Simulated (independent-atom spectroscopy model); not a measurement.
# Electron backscattering and penetration of NdPb₄F₁₁

Material: NdPb₄F₁₁, density 7.463 g/cm³ (from a DFT-relaxed cell). Monte Carlo simulation with 6000 electron tracks, free-atom Dirac elastic cross sections and the Joy-Luo stopping power; no straggling, secondaries or channelling.

Beam tilt 70° from the normal.

```
beam (keV)  backscatter coefficient  mean exit energy / beam energy  depth holding 99 % of tracks (nm)  median deposition depth (nm)  radius holding 90 % of exits (nm)
         2                     0.59                            0.75                                 38                           7.2                                 25
         5                     0.63                            0.80                                130                            30                                 82
        25                     0.66                            0.85                               1600                           420                                910
```

Run: 0.60 s of CPU time on 1 thread of Intel(R) Xeon(R) Processor @ 2.60GHz (shared host), peak memory 0.87 GiB.
